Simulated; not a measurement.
Relaxed Mg2Sn (antifluorite type, space group Fm-3m):

```yaml
crystal:
  lattice:
    - [0.00000, 3.40801, 3.40801]
    - [3.40801, 0.00000, 3.40801]
    - [3.40801, 3.40801, 0.00000]
  atoms:
    - { symbol: Sn, position: [0.00000, 0.00000, 0.00000] }
    - { symbol: Mg, position: [0.25000, 0.25000, 0.25000] }
    - { symbol: Mg, position: [0.75000, 0.75000, 0.75000] }
```

Scan: atom 1 (Sn, nearest neighbour Mg at 2.951 Å; its periodic images, 4.8 Å or more away, move with it) is displaced along Cartesian z, direction (0.000, 0.000, 1.000) in Cartesian axes, by s. The other atoms stay.

Calculation: PBE (plane waves to 420 eV, PAW, scalar-relativistic). k mesh 10×10×10 (Γ-centred), Fermi-Dirac smearing 0.05 eV. E stands for the smeared free energy. With partly filled bands, energies and forces of such displacements shift with the k mesh and the smearing. F∥ is the force on the atom along that direction. At this level the bands of Mg2Sn touch or barely overlap; measurements give the solid a gap. Mg2Sn was relaxed with its symmetry unable to fall. The PAW data are the program's earlier set. The zero of ΔE is the undisplaced structure.

**Question.** Give the computed ΔE (meV/cell) and F∥ (eV/Å) at s (Å) = -0.300, -0.240, -0.120, -0.060, 0.060, 0.120, 0.240, 0.300.

**Answer.** 
```tsv
s (Å)	ΔE (meV/cell)	F∥ (eV/Å)
-0.300	188	1.238
-0.240	121	1.000
-0.120	30	0.507
-0.060	8	0.254
0.060	8	-0.254
0.120	30	-0.507
0.240	121	-1.000
0.300	188	-1.238
```

(A displaced cell: forces are minus the slopes of the energy, force constants its curvatures, and phonons follow from these.)
